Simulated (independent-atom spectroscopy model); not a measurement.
**Angle-resolved photoemission from 1.1 nm BN on SiC**

Calculated: angle-resolved photoelectron peak ratio of a uniform film on a substrate, with effective attenuation lengths from TPP-2M inelastic mean free paths (nominal band gaps) corrected for elastic scattering by the single-scattering albedo, Dirac-Hartree-Slater cross sections, magic-angle geometry in the dipole approximation. Angles are from the surface normal. Film BN (1.97 g/cm³) on SiC (3.21 g/cm³), photon energy 1486.7 eV, peaks N 1s (film) and C 1s (substrate).

Attenuation lengths: 2.87 nm for the film peak in the film, 3.13 nm for the substrate peak in the film and 2.32 nm in the substrate.

The ratio is R = R∞·[1 − exp(−d/(L_f cos θ))]/exp(−d/(L_s cos θ)), with L_f and L_s the first two lengths and R∞ = 2.227 the ratio of the bulk signals, which holds the third.

```
emission angle (°)  film/substrate ratio
                 0                  1.01
                10                  1.02
                20                  1.08
                30                  1.19
                40                  1.39
                45                  1.53
                50                  1.73
                55                  2.00
```
